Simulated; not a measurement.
Here is the system:

LuF3:
```cif
data_F18Lu6
_chemical_formula_sum 'Lu6 F18'
_space_group_name_H-M_alt 'P 1'
_space_group_IT_number 1
_cell_length_a 6.64252
_cell_length_b 6.64252
_cell_length_c 6.83759
_cell_angle_alpha 90.000
_cell_angle_beta 90.000
_cell_angle_gamma 120.000
loop_
_space_group_symop_operation_xyz
  'x, y, z'
loop_
_atom_site_label
_atom_site_type_symbol
_atom_site_fract_x
_atom_site_fract_y
_atom_site_fract_z
_atom_site_occupancy
Lu1 Lu 0.34700 0.00000 0.75000 1
Lu2 Lu 0.65300 0.00000 0.25000 1
Lu3 Lu 0.00000 0.34700 0.75000 1
Lu4 Lu 0.00000 0.65300 0.25000 1
Lu5 Lu 0.65300 0.65300 0.75000 1
Lu6 Lu 0.34700 0.34700 0.25000 1
F1 F 0.00000 0.00000 0.75000 1
F2 F 0.00000 0.00000 0.25000 1
F3 F 0.33333 0.66667 0.68213 1
F4 F 0.66667 0.33333 0.31787 1
F5 F 0.66667 0.33333 0.81787 1
F6 F 0.33333 0.66667 0.18213 1
F7 F 0.37581 0.30535 0.57823 1
F8 F 0.62419 0.69465 0.42177 1
F9 F 0.69465 0.07046 0.57823 1
F10 F 0.30535 0.92954 0.42177 1
F11 F 0.92954 0.62419 0.57823 1
F12 F 0.07046 0.37581 0.42177 1
F13 F 0.30535 0.37581 0.92177 1
F14 F 0.69465 0.62419 0.07823 1
F15 F 0.07046 0.69465 0.92177 1
F16 F 0.92954 0.30535 0.07823 1
F17 F 0.62419 0.92954 0.92177 1
F18 F 0.37581 0.07046 0.07823 1
```

This is the PBEsol-relaxed structure.

All from PBEsol in a plane-wave PAW code, unless another level is named. Estimate the electronic dielectric constant ε∞ (DFPT).

2.92 (xx = yy), 2.88 (zz).

Space group P-3c1. The first step of the workflow began from a Materials Project structure, measured or hypothetical; the Crystallography Open Database copy checked does not list it. Whether it is the stable phase at ambient conditions was not checked. Symmetry was held in the PBEsol relaxation; of distortions, only those at the zone centre were tested. Spin–orbit coupling is left out wherever it is not named.

Potentials: the later of the program's two PAW sets.
